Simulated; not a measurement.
# Polymorphs of LiSiP

These are results of DFT PBE, scalar-relativistic, plane waves, PAW, not measurements. All cells share a 420 eV cutoff and Γ-centred k meshes spaced at most about 0.3 Å⁻¹ (about 0.25 or finer for metals, 2π included). No spin polarisation.

Energies over the elements count from the elements' standard structures at the same level, with no fitted energy shifts. The references include black phosphorus.

All energies are static (0 K, no zero-point motion). The comparison covers the computed candidates alone. Kohn–Sham gaps at this level usually fall short of measured ones. The reference form of P is held partly by dispersion forces, which this level lacks.

Invented guesses were relaxed alike, and ends that match in structure were merged. ΔE counts from the first row. Coordination counts P atoms around Li and Si (those within 1.25 times the shortest such distance or 1.15 times the sum of covalent radii; the shortest distance is added where it is long for a bond). The ends were matched against large subsets of the Crystallography Open Database and the Materials Project, so a missing match doesn't prove that a structure is unreported.

```json
{"#": "1", "reached from": "a known structure type", "type and space group": "R3m (No. 160)", "atoms": "3", "Å³/atom": "21.8", "coordination": "Li 1, Si 3", "ΔE (meV/atom)": "0", "gap on mesh (eV)": "1.19", "in databases": "-"}
{"#": "2", "reached from": "LuCuGe type (P-6m2)", "type and space group": "P-6m2 (No. 187)", "atoms": "3", "Å³/atom": "17.4", "coordination": "Li 6 from 3.0 Å, Si 3", "ΔE (meV/atom)": "218", "gap on mesh (eV)": "0.00", "in databases": "no match"}
{"#": "3", "reached from": "YbCuSb type (P6_3/mmc)", "type and space group": "P6_3/mmc (No. 194)", "atoms": "6", "Å³/atom": "18.0", "coordination": "Li 6 from 3.0 Å, Si 3", "ΔE (meV/atom)": "251", "gap on mesh (eV)": "0.00", "in databases": "no match"}
```

The lowest: Space group R3m (No. 160), trigonal, a = 3.531 Å, c = 18.153 Å. Li has 1 P at 2.42 Å and 1 Si at 2.55 Å; Si has 3 P at 2.31 Å and 1 Li at 2.55 Å; P has 3 Si at 2.31 Å and 1 Li at 2.42 Å. Its energy over the elements is −0.189 eV/atom. It lies below the elements, which doesn't yet make it stable against other compounds or structures. An observed structure of this formula, if there is one, may be missing.

```cif
data_structure
_symmetry_space_group_name_H-M 'P 1'
_symmetry_Int_Tables_number 1
_cell_length_a 6.3853
_cell_length_b 6.3853
_cell_length_c 6.3853
_cell_angle_alpha 32.106
_cell_angle_beta 32.106
_cell_angle_gamma 32.106
_cell_volume 65.35
loop_
_atom_site_label
_atom_site_type_symbol
_atom_site_fract_x
_atom_site_fract_y
_atom_site_fract_z
_atom_site_occupancy
Li1 Li 0.13325 0.13325 0.13325 1
Si1 Si 0.27386 0.27386 0.27386 1
P1 P 0.00019 0.00019 0.00019 1
```

The second: Space group P-6m2 (No. 187), hexagonal, a = 4.035 Å, c = 3.703 Å. Li has 6 P at 2.98 Å and 6 Si at 2.98 Å; Si is surrounded by 3 P at 2.33 Å and 6 Li at 2.98 Å; around P lie 3 Si at 2.33 Å and 6 Li at 2.98 Å. The shortest distance is 2.31 Å (Si–P) in the first and 2.33 Å (Si–P) in the second. Cells relaxed within their symmetry can be saddle points.

```cif
data_structure
_symmetry_space_group_name_H-M 'P-6m2'
_symmetry_Int_Tables_number 187
_cell_length_a 4.0350
_cell_length_b 4.0350
_cell_length_c 3.7032
_cell_angle_alpha 90.000
_cell_angle_beta 90.000
_cell_angle_gamma 120.000
_cell_volume 52.22
loop_
_atom_site_label
_atom_site_type_symbol
_atom_site_symmetry_multiplicity
_atom_site_Wyckoff_symbol
_atom_site_fract_x
_atom_site_fract_y
_atom_site_fract_z
_atom_site_occupancy
Li1 Li 1 a 0.00000 0.00000 0.00000 1
Si1 Si 1 d 0.33333 0.66667 0.50000 1
P1 P 1 f 0.66667 0.33333 0.50000 1
```

Some types were kept out of the candidates beforehand, so the set may lack a known form.
